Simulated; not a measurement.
# Computed properties of Fe$_{8}$N

Fe₈N:
```
CELL_PARAMETERS angstrom
     -2.78423     2.78423     3.07133
      2.78423    -2.78423     3.07133
      2.78423     2.78423    -3.07133
ATOMIC_POSITIONS crystal
  Fe 0.25000 0.75000 0.50000
  Fe 0.75000 0.25000 0.50000
  Fe 0.29313 0.29313 0.00000
  Fe 0.70687 0.70687 0.00000
  Fe 0.24318 0.24318 0.48635
  Fe 0.75682 0.75682 0.51365
  Fe 0.24318 0.75682 0.00000
  Fe 0.75682 0.24318 0.00000
  N  0.00000 0.00000 0.00000
```
The run is spin-polarised; directions of the spins, atom by atom: ↑ ↑ ↑ ↑ ↑ ↑ ↑ ↑ 0.

Space group I4/mmm (No. 139); conventional cell a = b = 5.5685 Å, c = 6.1427 Å, α = β = γ = 90.00°.

Method: DFT-PBEsol with PAW potentials. Geometry: relaxed at this level of theory. Other levels are named where they apply.

Cell and energy:

Volume per atom: 10.58 Å³
Density: 8.03 g/cm³
Formation energy from the elements (no fitted shifts): -0.049 eV/atom

Electronic structure:

* **Electronic character**: metallic (no gap)
* **Density of states at the Fermi level**: 0.69 states/eV per atom (mean over ±0.08 eV)

Magnetism:

- Magnetic order: ferromagnetic
- Net moment: 2.02 μB per atom

Mechanics:

- Bulk modulus (Birch–Murnaghan fit) = 196 GPa
- Pressure derivative B′ = 2.7

The first step of the workflow began from a Materials Project structure, measured or hypothetical; the Crystallography Open Database copy checked does not list it. Whether it is the stable phase at ambient conditions was not checked. Symmetry was held in the PBEsol relaxation; whether a distortion lowers the energy is not shown. The final state is ferromagnetic, chosen from 5 collinear starts compared on coarse meshes (ties went to the first, and starts can fall back to one state), not a proven ground state. No Hubbard U is applied. Point labels and valley counts follow the cell and symmetry of the run, lower than the named group. The references are the lowest solids computed at this level, not always the standard phases (solids in place of the gases).

Potentials: the later of the program's two PAW sets.
